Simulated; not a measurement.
This is a known allotrope of Zr, reached from a generated start. Known forms of Zr include space group No. 194.

A relaxed cell of Zr (Im-3m (No. 229)), relaxed on a k-mesh at least as fine as the one used below. These are PBE (plane waves to 420 eV, PAW, scalar-relativistic) values and carry that method's errors. Γ-centred k-mesh 13×13×13 on the run's cell (coarser than for final values), Fermi–Dirac smearing 0.05 eV.

```
Zr
1.0
   -3.57348     3.57348     3.57348
    1.78674    -1.78674     1.78674
    1.78674     1.78674    -1.78674
Zr
2
Direct
  0.00000   0.00000   0.00000
  0.50000   0.00000   0.00000
```

The atoms are displaced along an unstable phonon of this cell by (Å):

```json
[
 {"atom": "Zr1", "ux": "0.000", "uy": "0.106", "uz": "-0.106"},
 {"atom": "Zr2", "ux": "0.000", "uy": "-0.106", "uz": "0.106"}
]
```

### Question
What forces (eV/Å) and pressure result?

### Answer
```
atom    Fx     Fy     Fz
----  ----  -----  -----
Zr1   0.00   0.14  -0.14
Zr2   0.00  -0.14   0.14
```

Pressure +0.6 GPa.

The undisplaced cell is probably no minimum: from this displacement the run went on to P6₃/mmc (No. 194), 0.08 eV/atom below it.

No spin polarisation in the result.
